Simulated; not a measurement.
The relaxed structure here is a generated cell of Sn: the first start was made by placing the elements on the sites of a structure type, and the end was not matched to a known phase here, so it may be hypothetical. Known forms of Sn include space group No. 141, 227.

A relaxed structure of Sn. Space group P6/mmm (No. 191), AFLOW prototype A_hP1_191_a (A_f, as in Sn). Level of theory: PBEsol (plane waves to 420 eV, PAW, scalar-relativistic).

Space group P6/mmm (No. 191); a = b = 3.204 Å, c = 3.027 Å, α = β = 90.00°, γ = 120.00°

```
atom  site  symmetry       x       y       z
----  ----  --------  ------  ------  ------
Sn      1a     6/mmm  0.0000  0.0000  0.0000
```

```json
{
 "volume_per_atom": "26.92 Å³",
 "band_gap": "no gap (metallic)",
 "Density of states at the Fermi level": "about 0.42 states/eV/atom (0.05 eV Fermi–Dirac broadening, 17×17×15 k-mesh)",
 "shortest_distances": "Sn–Sn 3.03 Å",
 "k-mesh": "17×17×15"
}
```

No spin polarisation in the result.

The run could not lose the symmetry of its start, so the end can be a saddle point.

It was reached from a disturbed copy of a different P6/mmm (No. 191) structure, the omega type with three atoms per cell, against which it lies -0.04 eV/atom.
